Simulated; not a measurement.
The relaxed structure here is a generated cell of Ir: the first start was made by placing the elements on the sites of a structure type, and the end was not matched to a known phase here, so it may be hypothetical. Known forms of Ir include space group No. 225.

A relaxed structure of Ir. Space group Pm-3n (No. 223). Level of theory: r2SCAN (plane waves to 500 eV, PAW, scalar-relativistic).

Space group Pm-3n (No. 223); a = 4.9084 Å, b = 4.9084 Å, c = 4.9084 Å, α = 90.00°, β = 90.00°, γ = 90.00°

| atom | site | symmetry | x | y | z |
|---|---|---|---|---|---|
| Ir | 6c | -4m.2 | 0.0000 | 0.5000 | 0.2500 |
| Ir | 2a | m-3. | 0.0000 | 0.0000 | 0.0000 |

```json
{
  "volume_per_atom": "14.78 Å³",
  "density": "21.59 g/cm³",
  "band_gap": "no gap (metallic)",
  "Density of states at the Fermi level": "about 1.4 states/eV/atom (0.05 eV Fermi–Dirac broadening, 10×10×10 k-mesh)",
  "shortest_distances": "Ir–Ir 2.45 Å",
  "k-mesh": "10×10×10"
}
```

Band energies at high-symmetry points (eV from the Fermi level; labels of this space group; no spin-orbit coupling), from −5 eV up to 1.0 eV:

| point | energies |
|---|---|
| Γ | -4.80 -4.70 -4.70 -4.42 -4.42 -3.63 -3.63 -3.63 -3.42 -3.42 -3.42 -1.69 -1.69 -1.69 -1.46 -1.46 -1.46 -1.25 -1.25 -0.45 -0.45 0.38 0.38 0.38 0.94 0.94 0.94 |
| X | -4.75 -4.75 -4.24 -4.24 -3.86 -3.86 -3.53 -3.53 -3.17 -3.17 -2.47 -2.47 -2.30 -2.30 -2.03 -2.03 -1.09 -1.09 -0.46 -0.46 -0.19 -0.19 -0.16 -0.16 0.90 0.90 |
| M | -4.75 -4.45 -4.28 -4.05 -3.96 -3.96 -3.34 -3.34 -2.88 -2.88 -2.74 -2.55 -1.66 -1.62 -1.17 -1.10 -0.99 -0.99 -0.79 -0.13 -0.09 -0.09 0.11 0.35 0.35 0.88 0.88 0.89 |
| R | -4.64 -4.64 -4.64 -4.64 -4.64 -4.64 -4.15 -4.15 -4.15 -4.15 -4.15 -4.15 -1.92 -1.92 -1.92 -1.92 -1.92 -1.92 -0.31 -0.31 -0.31 -0.31 -0.31 -0.31 0.12 0.12 0.12 0.12 |

No spin polarisation in the result.

The run could not lose the symmetry of its start, so the end can be a saddle point.

All atoms sit on sites fixed by symmetry, so only the cell could relax.
